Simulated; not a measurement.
Data:

ZrSiO$_{4}$:
```xyz
12
Lattice="-3.3118 3.3118 2.9943 3.3118 -3.3118 2.9943 3.3118 3.3118 -2.9943" Properties=species:S:1:pos:R:3 pbc="T T T"
Zr     0.0000     3.3118     1.4972
Zr     0.0000     0.0000     0.0000
Si     3.3118     0.0000     1.4972
Si     0.0000     0.0000     2.9943
O      3.3118     2.0928    -1.0726
O      4.5308     0.0000     0.4246
O      0.0000     1.2190     1.9218
O      2.0928     0.0000     0.4246
O      3.3118     1.2190     2.5697
O      1.2190     0.0000     4.0669
O      3.3118    -1.2190     2.5697
O      2.0928     3.3118     1.0726
```

This is the r²SCAN-relaxed structure.

### Question
All from DFT-r²SCAN with PAW potentials, unless another level is named. Give the formation energy from the elements (no fitted shifts).

### Answer
-328 kJ/mol of atoms.

### Question
Predict the hole effective mass.

### Answer
1.6, 1.6, 12 mₑ (principal values).

### Question
Predict the gap with spin–orbit coupling.

### Answer
5.24 eV.

### Question
Give the weight of the conduction-edge state by species (Voronoi cells).

### Answer
Zr 68 %, O 28 %, Si 4 %.

Space group I4_1/amd. Symmetry was held in the r²SCAN relaxation; of distortions, only those at the zone centre were tested. No spin polarisation was allowed. The references are the lowest solids computed at this level, not always the standard phases (solids in place of the gases). Spin–orbit coupling is left out wherever it is not named.

Potentials: the later of the program's two PAW sets.
